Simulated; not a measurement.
CaZrN2:
Space group R-3m, hexagonal axes (No. 166); a = 3.3101 Å, b = 3.3101 Å, c = 16.7895 Å, α = 90.00°, β = 90.00°, γ = 120.00°

| atom | site | symmetry | x | y | z |
|---|---|---|---|---|---|
| Ca | 3a | -3m | 0.0000 | 0.0000 | 0.0000 |
| Zr | 3b | -3m | 0.0000 | 0.0000 | 0.5000 |
| N | 6c | 3m | 0.0000 | 0.0000 | 0.2383 |
(The calculation used a cell of 4 atoms; values per cell refer to that cell.)

Relaxed at zero pressure with DFT-r²SCAN with PAW potentials.

Problem. The volume is raised by 9 % and shape and atoms relax at that volume. What pressure results, and how do the axes share the change?

Solution. -12.5 GPa; a 2.7 %, b 2.7 %, c 3.3 %; the energy rises by 50 meV/atom.

Problem. The gap sampled on the k-mesh is 0.83 eV before. And after?

Solution. 0.93 eV.

Problem. Give the new structure.

Solution. 
Space group R-3m, hexagonal axes (No. 166); a = b = 3.4007 Å, c = 17.3379 Å, α = β = 90.00°, γ = 120.00°

```tsv
atom	site	symmetry	x	y	z
Ca	3a	-3m	0.0000	0.0000	0.0000
Zr	3b	-3m	0.0000	0.0000	0.5000
N	6c	3m	0.0000	0.0000	0.2366
```

The phase is kept; no other phase was compared at this pressure.

The first step of the workflow began from a Materials Project structure, measured or hypothetical; the Crystallography Open Database copy checked does not list it. Its standing as an ambient phase is unchecked. Symmetry was held in the r²SCAN relaxation; whether a distortion lowers the energy is not shown. No spin polarisation was allowed. Scalar-relativistic: spin–orbit coupling is off unless named, which matters more the heavier the elements.

Potentials: the later of the program's two PAW sets.
